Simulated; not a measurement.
GaAs (zinc blende, F-43m) under volume change, DFT-LDA with PAW potentials, scaled uniformly.

| V (Å³/atom) | E − E(relaxed) (meV/atom) | P (GPa) | gap on the k-mesh (eV) |
|---|---|---|---|
| 20.005 | 49.4 | 8.73 | 1.10 |
| 20.664 | 20.7 | 5.32 | 0.97 |
| 21.324 | 4.9 | 2.44 | 0.73 |
| 21.983 | 0.0 | 0.00 | 0.49 |
| 22.643 | 4.3 | -2.05 | 0.27 |
| 23.302 | 16.4 | -3.78 | 0.06 |
| 23.962 | 34.9 | -5.18 | 0.00 |

Task: What does a third-order Birch–Murnaghan fit give for V₀, B₀ and B′?

Result: V₀ = 21.98 Å³/atom, B₀ = 74.0 GPa, B′ = 4.7.

Symmetry was held in the LDA relaxation. Spin–orbit coupling is left out wherever it is not named.

Potentials: the earlier of the program's two PAW sets. The files were generated under PBE; for other functionals the program regenerates the frozen cores, and for LDA and PBEsol the local potential too.
